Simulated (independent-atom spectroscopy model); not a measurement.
## Electron backscattering and penetration of Li₄Mn₃V₂Co₃O₁₆

Material: Li₄Mn₃V₂Co₃O₁₆, density 4.288 g/cm³ (from a DFT-relaxed cell). Monte Carlo simulation with 6000 electron tracks, free-atom Dirac elastic cross sections and the Joy-Luo stopping power; no straggling, secondaries or channelling.

Input settings:

```yaml
task: "sem"
elements: ["Li", "Mn", "V", "Co", "O"]
counts: [4, 3, 2, 3, 16]
density: 4.288   # g/cm^3
beam_energy: [7, 25, 30]   # keV
tilt: 0   # deg
```

Beam tilt 0° from the normal.

| beam (keV) | backscatter coefficient | mean exit energy / beam energy | depth holding 99 % of tracks (nm) | median deposition depth (nm) | radius holding 90 % of exits (nm) |
| --- | --- | --- | --- | --- | --- |
| 7 | 0.20 | 0.63 | 350 | 120 | 200 |
| 25 | 0.19 | 0.62 | 3000 | 1100 | 1900 |
| 30 | 0.19 | 0.63 | 4100 | 1500 | 2600 |

Run: 2.0 s of CPU time on 1 thread of Intel(R) Xeon(R) Processor @ 2.60GHz (shared host), peak memory 0.87 GiB.
